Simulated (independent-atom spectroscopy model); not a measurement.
Simulated ion backscattering from a thin film (Rutherford cross sections with L'Ecuyer screening, mean atomic weights, no energy loss or resonances); ideal resolution, and atoms about as light as the ion give no peak. Conditions: 2 MeV ⁴He ions, scattering angle 160°.

Q: Which composition gives this spectrum?

| energy (keV) | relative intensity |
| --- | --- |
| 155 | 0.42 |
| 742 | 39.6 |
| 1208 | 43.5 |
| 1514 | 100.0 |

In this model the signal per atom, relative to the largest, is 0.00626 for the peak at 155, 0.0849 for the peak at 742, 0.326 for the peak at 1208, 1.00 for the peak at 1514.

A. LiFe₄P₄O₁₆
B. Li₂Fe₃P₄O₁₄
C. LiFePO₄
D. Li₃FeP₂O₈

A: B. Assignments: 155 Li, 742 O, 1208 P, 1514 Fe. Intensity over signal per atom gives Li 0.42/0.00626 ≈ 67, O 39.6/0.0849 ≈ 470, P 43.5/0.326 ≈ 130, Fe 100.0/1.00 ≈ 100, in the ratio 2 : 14 : 4 : 3.
